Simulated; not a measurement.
Profile along the Si–O line in SiO2 (space group Fd-3m)

SiO2 (space group Fd-3m)

```cif
data_O4Si2
_chemical_formula_sum 'Si2 O4'
_space_group_name_H-M_alt 'P 1'
_space_group_IT_number 1
_cell_length_a 5.25367
_cell_length_b 5.25367
_cell_length_c 5.25367
_cell_angle_alpha 60.000
_cell_angle_beta 60.000
_cell_angle_gamma 60.000
loop_
_space_group_symop_operation_xyz
  'x, y, z'
loop_
_atom_site_label
_atom_site_type_symbol
_atom_site_fract_x
_atom_site_fract_y
_atom_site_fract_z
_atom_site_occupancy
Si1 Si 0.75000 0.75000 0.75000 1
Si2 Si 0.50000 0.50000 0.50000 1
O1 O 0.62500 0.62500 0.12500 1
O2 O 0.62500 0.12500 0.62500 1
O3 O 0.62500 0.62500 0.62500 1
O4 O 0.12500 0.62500 0.62500 1
```

Fields along a shortest Si–O line of a {110} plane (1.61 Å), from Si to O, interpolated on the slice's grid (step about 0.3 Å). All values below come from PBEsol (plane waves to 420 eV, PAW, scalar-relativistic). k mesh 8×8×8. Inside the PAW spheres the values are not all-electron values, and peaks at nuclei hang on which shells count as valence. SiO2 was relaxed with its symmetry unable to fall. This is a high-temperature form of SiO2.

```
distance from Si (Å)  valence electron density (e/Å³)  electron localisation function
--------------------  -------------------------------  ------------------------------
0.00                                             0.05                               x
0.08                                             0.06                               x
0.16                                             0.07                               x
0.24                                             0.11                               x
0.32                                             0.17                            0.12
0.40                                             0.27                            0.19
0.48                                             0.40                            0.35
0.56                                             0.57                            0.53
0.64                                             0.76                            0.68
0.72                                             0.98                            0.79
0.81                                             1.24                            0.84
0.89                                             1.58                            0.85
0.97                                             2.05                            0.85
1.05                                             2.68                            0.82
1.13                                             3.49                            0.77
1.21                                             4.46                            0.69
1.29                                             5.47                            0.59
1.37                                             6.40                               x
1.45                                             7.13                               x
1.53                                             7.37                               x
1.61                                             7.37                               x
```

x: too close to a nucleus for the ELF to mean much.

Density on the Si–O line (1.61 Å) at its midpoint: 1.24 e/Å³. ELF at that point: 0.8. ELF maximum in the middle third of the Si–O line: 0.85, 0.9 Å from Si.
